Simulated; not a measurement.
Input:

TiO₂:
```yaml
crystal:
  lattice:
    - [4.53823, 0.00000, 0.00000]
    - [0.00000, 5.49468, 0.00000]
    - [0.00000, 0.00000, 4.87967]
  atoms:
    - { symbol: Ti, position: [0.50000, 0.67513, 0.75000] }
    - { symbol: Ti, position: [0.50000, 0.32487, 0.25000] }
    - { symbol: Ti, position: [0.00000, 0.82487, 0.25000] }
    - { symbol: Ti, position: [0.00000, 0.17513, 0.75000] }
    - { symbol: O, position: [0.72841, 0.61820, 0.08123] }
    - { symbol: O, position: [0.27159, 0.38180, 0.91877] }
    - { symbol: O, position: [0.77159, 0.88180, 0.58123] }
    - { symbol: O, position: [0.22841, 0.11820, 0.41877] }
    - { symbol: O, position: [0.22841, 0.88180, 0.91877] }
    - { symbol: O, position: [0.77159, 0.11820, 0.08123] }
    - { symbol: O, position: [0.27159, 0.61820, 0.41877] }
    - { symbol: O, position: [0.72841, 0.38180, 0.58123] }
```

This is the PBEsol-relaxed structure. Cartesian axes are those of the cell as given.

### Question
All from plane-wave PAW PBEsol, unless another level is named. Predict the Hill bulk and shear moduli.

### Answer
224 and 87.9 GPa.

### Question
What about the elastic constants (relaxed ions, GPa)?

### Answer
C11 = 330, C22 = 312, C33 = 375, C12 = 174, C13 = 180, C23 = 147, C44 = 86.0, C55 = 121, C66 = 69.9.

Space group Pbcn. This is a known high-pressure phase of the composition, computed here at zero pressure and temperature. The PBEsol relaxation kept the symmetry of its start; its stability against distortions is not shown here. The run is not spin-polarised.

Potentials: the earlier of the program's two PAW sets. The files were generated under PBE; for other functionals the program regenerates the frozen cores, and for LDA and PBEsol the local potential too.
